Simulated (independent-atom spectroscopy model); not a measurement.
Data sheet for La₂Fe₂Se₂O₃ from an independent-atom model

Density 6.134 g/cm³ (from a DFT-relaxed cell); formula mass 595 g/mol; mass fractions La 46.7 %, Fe 18.8 %, Se 26.5 %, O 8.1 %.

**Ion backscattering.** Simulated ion backscattering from a thin film (Rutherford cross sections with L'Ecuyer screening, mean atomic weights, no energy loss or resonances); ideal resolution, and atoms about as light as the ion give no peak.

Conditions: 0.2 MeV ¹H ions, scattering angle 120°.

| energy (keV) | assignment | relative intensity | kinematic factor | cross section (b/sr) |
| --- | --- | --- | --- | --- |
| 165.5 | O | 3.1 | 0.8277 | 3.65 |
| 189.5 | Fe | 21.6 | 0.9473 | 38.2 |
| 192.5 | Se | 36.6 | 0.9625 | 64.8 |
| 195.7 | La | 100.0 | 0.9785 | 177 |

**Neutron scattering length density.** Calculated from tabulated bound coherent scattering lengths (real part) and cross sections, with absorption scaled as 1/v; nuclear scattering only.

Wavelength 4.75 Å.

* Scattering length density: 4.26 × 10⁻⁶ Å⁻²
* Critical q: 0.0146 Å⁻¹
* Absorption coefficient: 0.761 cm⁻¹
* Incoherent coefficient: 0.0230 cm⁻¹
* N × coherent cross section (no crystal structure): 0.423 cm⁻¹
* 1/e length, absorption and incoherent: 12.7 mm
* X-ray scattering length density at Cu Kα (rₑNΣf₁, Henke): 44.0 × 10⁻⁶ Å⁻²
